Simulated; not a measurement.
## Computed properties of ZrO2

ZrO2:
```cif
data_O4Zr2
_chemical_formula_sum 'Zr2 O4'
_space_group_name_H-M_alt 'P42/nmc :1'
_space_group_IT_number 137
_space_group_name_Hall 'P 4n 2n -1n'
_cell_length_a 3.58844
_cell_length_b 3.58844
_cell_length_c 5.20008
_cell_angle_alpha 90.000
_cell_angle_beta 90.000
_cell_angle_gamma 90.000
loop_
_space_group_symop_operation_xyz
  'x, y, z'
  '-y+1/2, x+1/2, z+1/2'
  '-x, -y, z'
  'y+1/2, -x+1/2, z+1/2'
  'x+1/2, -y+1/2, -z+1/2'
  '-y, -x, -z'
  '-x+1/2, y+1/2, -z+1/2'
  'y, x, -z'
  '-x+1/2, -y+1/2, -z+1/2'
  'y, -x, -z'
  'x+1/2, y+1/2, -z+1/2'
  '-y, x, -z'
  '-x, y, z'
  'y+1/2, x+1/2, z+1/2'
  'x, -y, z'
  '-y+1/2, -x+1/2, z+1/2'
loop_
_atom_site_label
_atom_site_type_symbol
_atom_site_symmetry_multiplicity
_atom_site_Wyckoff_symbol
_atom_site_fract_x
_atom_site_fract_y
_atom_site_fract_z
_atom_site_occupancy
Zr1 Zr 2 a 0.00000 0.00000 0.00000 1
O1 O 4 d 0.00000 0.50000 0.19825 1
```

Space group P4_2/nmc (No. 137); conventional cell a = b = 3.588 Å, c = 5.200 Å, α = β = γ = 90.00°.

Method: HSE06 (plane waves, PAW). Structure relaxed to zero pressure with the same functional. Other levels are named where they apply.

**Cell and energy**

| Item | Result |
|---|---|
| Volume per atom | 11.16 Å³ |
| Density | 6.11 g/cm³ |

**Electronic structure**

| Quantity | Value |
|---|---|
| Band gap | 5.74 eV (indirect) |
| Valence-band maximum | on the M–Γ line, 55 % of the way from M |
| Conduction-band minimum | at Γ |
| Smallest direct gap on the standard path | 5.83 eV |

**Mechanics**

| Quantity | Value |
|---|---|
| Bulk modulus (Birch–Murnaghan fit) | 177 GPa |
| Pressure derivative B′ | 6.2 |

**Charges**

| Quantity | Result |
|---|---|
| Bader charges | Zr +2.75, O -1.37 e |

This is a known high-temperature phase of the composition, computed here at zero pressure and temperature. The cell was relaxed with HSE06 under the symmetry of its start; whether a distortion lowers the energy is not shown. The run is not spin-polarised. The hybrid was solved on a coarse mesh, the path and, where they were found, the r²SCAN edge points; its band edges are the extreme levels among these. Spin–orbit coupling is left out wherever it is not named.

Potentials: the later of the program's two PAW sets.
